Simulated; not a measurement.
ZnO:
```
CELL_PARAMETERS angstrom
      3.18716     0.00000     0.00000
     -1.59358     2.76016     0.00000
      0.00000     0.00000     5.15318
ATOMIC_POSITIONS crystal
  Zn 0.66667 0.33333 0.50097
  Zn 0.33333 0.66667 0.00097
  O  0.66667 0.33333 0.87934
  O  0.33333 0.66667 0.37934
```

Cartesian axes are those of the cell as given.

Problem. Give the high-frequency dielectric tensor and the Born effective charge tensors of the independent atoms from DFPT, LDA in a plane-wave PAW code.

Solution. 
ε∞:
```
5.07  0.00  0.00
0.00  5.07  0.00
0.00  0.00  5.12
```
Z* of atom 1 (Zn), rows: field, columns: displacement, in e:
```
2.08  0.00  0.00
0.00  2.08  0.00
0.00  0.00  2.14
```
Z* of atom 3 (O), rows: field, columns: displacement, in e:
```
-2.08   0.00   0.00
 0.00  -2.08   0.00
 0.00   0.00  -2.14
```

Born charges measure polarisation by displacement.

Space group P6_3mc (wurtzite). Symmetry was held in the LDA relaxation; phonons on a q-mesh show no instability.

Potentials: the earlier of the program's two PAW sets. The files were generated under PBE; for other functionals the program regenerates the frozen cores, and for LDA and PBEsol the local potential too.
